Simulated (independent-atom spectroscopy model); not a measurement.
## X-ray reflectivity of InSb / SiO₂

Simulated: specular X-ray reflectivity by Parratt recursion with Névot-Croce roughness and Henke factors; no beam divergence or background; θ is the grazing angle of incidence, not 2θ. Photon energy 8047.8 eV; layers from the top.

```csv
layer,density (g/cm³),thickness (nm),roughness of its top (nm)
InSb,5.54,11.6,0.14
SiO₂,2.2,substrate,0.59
```

(θ (°), log₁₀ R): (0.100, -0.03), (0.150, -0.05), (0.200, -0.08), (0.250, -0.18), (0.300, -0.33), (0.350, -0.59), (0.400, -1.02), (0.450, -1.68), (0.500, -2.32), (0.550, -2.12), (0.600, -1.99), (0.650, -2.05), (0.700, -2.26), (0.750, -2.62), (0.800, -3.11), (0.850, -3.25), (0.900, -3.02), (0.950, -2.89), (1.000, -2.91), (1.050, -3.06), (1.100, -3.32), (1.150, -3.67), (1.200, -3.84), (1.250, -3.70), (1.300, -3.56), (1.350, -3.53), (1.400, -3.61), (1.450, -3.79), (1.500, -4.03), (1.550, -4.22), (1.600, -4.20), (1.650, -4.10), (1.700, -4.04), (1.750, -4.07), (1.800, -4.18), (1.850, -4.34), (1.900, -4.50), (1.950, -4.56), (2.000, -4.52), (2.050, -4.47), (2.100, -4.47), (2.150, -4.53), (2.200, -4.63), (2.250, -4.74), (2.300, -4.82), (2.350, -4.84), (2.400, -4.82), (2.450, -4.82), (2.500, -4.85), (2.550, -4.91), (2.600, -4.98), (2.650, -5.05), (2.700, -5.10), (2.750, -5.11), (2.800, -5.12), (2.850, -5.14), (2.900, -5.17), (2.950, -5.22), (3.000, -5.28), (3.050, -5.32)

The reflectivity stays below one half from 0.3° on. Away from its ends the grid shows 5 minima deeper than 0.02 in log₁₀ R, and log₁₀ R is -5.3 at 3.05°.
